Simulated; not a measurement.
Input:

Starting cell, hypothetical Bi2Te3 (space group P-3m1):

```
Bi2Te3
1.0
    8.86885     0.00000     0.00000
   -2.21721     3.84032     0.00000
    0.00000     0.00000    11.14707
Bi Te
4 6
Direct
  0.16667   0.66667   0.18492
  0.66667   0.66667   0.18492
  0.33333   0.33333   0.81508
  0.83333   0.33333   0.81508
  0.00000   0.00000   0.00000
  0.50000   0.00000   0.00000
  0.16667   0.66667   0.66068
  0.66667   0.66667   0.66068
  0.33333   0.33333   0.33932
  0.83333   0.33333   0.33932
```

A phonon eigenvector at M = (0.5, 0.0, 0.0) is frozen into this cell: atom i moves by Q times the vector below, so Q is the largest atomic displacement, in Å. The cell is held. (q is in reciprocal vectors of the primitive cell; the cell shown is doubled to hold the pattern.)

| atom | x | y | z |
|---|---|---|---|
| Bi1 | 0.073 | -0.127 | 0.000 |
| Bi2 | -0.073 | 0.127 | 0.000 |
| Bi3 | -0.073 | 0.127 | 0.000 |
| Bi4 | 0.073 | -0.127 | 0.000 |
| Te5 | 0.500 | -0.866 | 0.000 |
| Te6 | -0.500 | 0.866 | 0.000 |
| Te7 | 0.391 | -0.678 | 0.000 |
| Te8 | -0.391 | 0.678 | 0.000 |
| Te9 | -0.391 | 0.678 | 0.000 |
| Te10 | 0.391 | -0.678 | 0.000 |

Computed with PBE (plane waves to 420 eV, PAW, scalar-relativistic). k mesh 9×9×3 (Γ-centred), Fermi-Dirac smearing 0.05 eV. Energies are smeared free energies. Bi2Te3 was placed on the given prototype; in this space group it isn't among the measured cells at hand, so it is a hypothetical phase, unless it forms under other conditions; the measured ambient cells at hand have space group No. 166. Bi2Te3 was relaxed with its symmetry unable to fall. Spin-orbit coupling is left out, though Bi and Te are heavy. The zero of ΔE is the undisplaced structure.

The scan covers Q from -0.100 to 0.100 Å in 13 points.

Q: Is this a single well or a double well?

A: A single well with its minimum at or next to zero displacement.

Q: Which space group does the distorted structure have?

A: P2/c (No. 13), lowered from P-3m1.

Q: What is the energy change at Q = 0.100 Å?

A: 98.1 meV/cell.

Q: What harmonic wavenumber does the curvature at Q = 0 give?

A: 95 cm⁻¹.

(A displaced cell: forces are minus the slopes of the energy, force constants its curvatures, and phonons follow from these.)
